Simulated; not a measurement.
# Data sheet: FeCo (DFT)

FeCo:
```
CELL_PARAMETERS angstrom
      1.39061    -1.99058     0.00000
      1.39061     1.99058     0.00000
      0.00000     0.00000     3.94294
ATOMIC_POSITIONS crystal
  Fe 0.50000 0.50000 0.50000
  Co 0.00000 0.00000 0.00000
```
The run is spin-polarised; directions of the spins, atom by atom: ↑ ↑.

Space group Cmmm (No. 65); conventional cell a = 2.781 Å, b = 3.981 Å, c = 3.943 Å, α = 90.00°, β = 90.00°, γ = 90.00°.

Method: PBEsol (plane waves, PAW). Structure relaxed to zero pressure with the same functional. Other levels are named where they apply.

### Cell and energy

```
Property                                                       Value
-----------------------------------------------------  -------------
Volume per atom                                             10.91 Å³
Density                                                   8.73 g/cm³
Formation energy from the elements (no fitted shifts)  0.014 eV/atom
```

### Electronic structure

```
Item                                                                         Value
------------------------------------  --------------------------------------------
Electronic character                                             metallic (no gap)
Density of states at the Fermi level  0.87 states/eV per atom (mean over ±0.08 eV)
```

### Magnetism

```
Item                      Result
--------------  ----------------
Magnetic order     ferromagnetic
Net moment      2.15 μB per atom
```

### Mechanics

```
Quantity                               Result
----------------------------------  ---------
Bulk modulus (Birch–Murnaghan fit)  2200 kbar
Pressure derivative B′                    4.4
```

The first step of the workflow began from a Materials Project structure, measured or hypothetical; the Crystallography Open Database copy checked does not list it. With Fe and Co taken as one species the cell has the higher symmetry Im-3m, so it may be an ordered model of a mixed-site phase. It is not the phase usual at ambient conditions (space group No. 221). Symmetry was held in the PBEsol relaxation; its stability against distortions is not shown here. Spin order of the final state: ferromagnetic, chosen from 5 collinear starts compared on coarse meshes (ties went to the first, and starts can fall back to one state), not a proven ground state. Axis ratios of metals converge slowly with the k-mesh, so a and c are less sure than the volume. The references are the lowest solids computed at this level, not always the standard phases.

Potentials: the earlier of the program's two PAW sets. The files were generated under PBE; for other functionals the program regenerates the frozen cores, and for LDA and PBEsol the local potential too.
